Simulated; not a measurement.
An input:

Input:
```yaml
crystal:
  lattice:
    - [0.0, 3.0221198869, 3.0221198869]
    - [3.0221198869, 0.0, 3.0221198869]
    - [3.0221198869, 3.0221198869, 0.0]
  atoms:
    - { symbol: Ba, position: [0.0, 0.0, 0.0] }
    - { symbol: F, position: [0.25, 0.25, 0.25] }
    - { symbol: F, position: [0.75, 0.75, 0.75] }
kpoints:
  mp_grid: { grid: [8, 8, 8] }
basis: { xc_grid: 2 }
hamiltonian:
  xc: lda
  pseudopotentials: { paw: { folder: ./paw }, kind: paw }
scf:
  occupations: { method: gaussian, width: 0.01 }
relax:
  f_tol: 0.002
  max_steps: 60
  cell: { stress_tol: 0.015 }
output: { eigenvalues: true }
```

Question: How many symmetry operations and irreducible k-points will the run report?

Answer: 48 operations, 29 of 512 k-points.

Question: With a cutoff of 420 eV, how many plane waves at Γ?

Answer: 1067.

It took around 6 core-seconds (rough) on shared server cores.

Space group Fm-3m (fluorite). The cell was relaxed with LDA under the symmetry of its start. Scalar-relativistic: spin–orbit coupling is off unless named, which matters more the heavier the elements.

Potentials: the earlier of the program's two PAW sets. The files were generated under PBE; for other functionals the program regenerates the frozen cores, and for LDA and PBEsol the local potential too.

The program is a plane-wave DFT code.
